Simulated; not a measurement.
An input:

Input:
```yaml
crystal:
  lattice:
    - [3.1312478642, 0.0, 0.0]
    - [-1.5656239321, 2.711740196, 0.0]
    - [0.0, 0.0, 10.06586]
  atoms:
    - { symbol: Ga, position: [0.3333333333, 0.6666666667, 0.0] }
    - { symbol: N, position: [0.3333333333, 0.6666666667, 0.197513] }
    - { symbol: Al, position: [0.6666666667, 0.3333333333, 0.259886] }
    - { symbol: N, position: [0.6666666667, 0.3333333333, 0.447381] }
    - { symbol: Al, position: [0.3333333333, 0.6666666667, 0.506591] }
    - { symbol: N, position: [0.3333333333, 0.6666666667, 0.694086] }
    - { symbol: Al, position: [0.6666666667, 0.3333333333, 0.753295] }
    - { symbol: N, position: [0.6666666667, 0.3333333333, 0.940791] }
kpoints:
  mp_grid: { grid: [9, 9, 3] }
hamiltonian:
  xc: r2scan
  pseudopotentials: { paw: { folder: ./paw }, kind: paw }
scf:
  occupations: { method: gaussian, width: 0.05 }
relax:
  f_tol: 0.02
  max_steps: 150
  cell: {}
output: { eigenvalues: true }
```

Problem. How many symmetry operations and irreducible k-points will the run report?

Solution. 6 operations, 31 of 243 k-points.

Problem. With a cutoff of 500 eV, how many plane waves at Γ?

Solution. 2149.

It took about 2.1 core-minutes (a rough figure) on shared server cores.

Space group P3m1. The start of the workflow was typed in or built on a structure type; neither database checked (COD, Materials Project) lists it. Its standing as an ambient phase is unchecked. Symmetry was held in the r²SCAN relaxation; whether a distortion lowers the energy is not shown.

Potentials: the earlier of the program's two PAW sets. The files were generated under PBE; for other functionals the program regenerates the frozen cores, and for LDA and PBEsol the local potential too.

The program is a plane-wave DFT code.
